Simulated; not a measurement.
One stationary structure of C. Space group P6₃/mmc (No. 194), AFLOW prototype A_hP6_194_h (as in C). Level of theory: r2SCAN (plane waves to 500 eV, PAW, scalar-relativistic).

```cif
data_C6
_chemical_formula_sum 'C6'
_space_group_name_H-M_alt 'P 1'
_space_group_IT_number 1
_cell_length_a 4.43602
_cell_length_b 4.43602
_cell_length_c 2.52195
_cell_angle_alpha 90.000
_cell_angle_beta 90.000
_cell_angle_gamma 120.000
loop_
_space_group_symop_operation_xyz
  'x, y, z'
loop_
_atom_site_label
_atom_site_type_symbol
_atom_site_fract_x
_atom_site_fract_y
_atom_site_fract_z
_atom_site_occupancy
C1 C 0.44790 0.89579 0.25000 1
C2 C 0.55210 0.44790 0.75000 1
C3 C 0.10421 0.55210 0.25000 1
C4 C 0.55210 0.10421 0.75000 1
C5 C 0.44790 0.55210 0.25000 1
C6 C 0.89579 0.44790 0.75000 1
```

### Question
Give the band gap at the level r2SCAN.

### Answer
2.44 eV, direct at Γ (no spin-orbit coupling).

No spin polarisation in the result.

The run could not lose the symmetry of its start, so the end can be a saddle point.

The relaxed structure here is a generated cell of C: the first start was made by placing the elements on the sites of a structure type, and the end was not matched to a known phase here, so it may be hypothetical. A known form of C has the same space group but another cell.
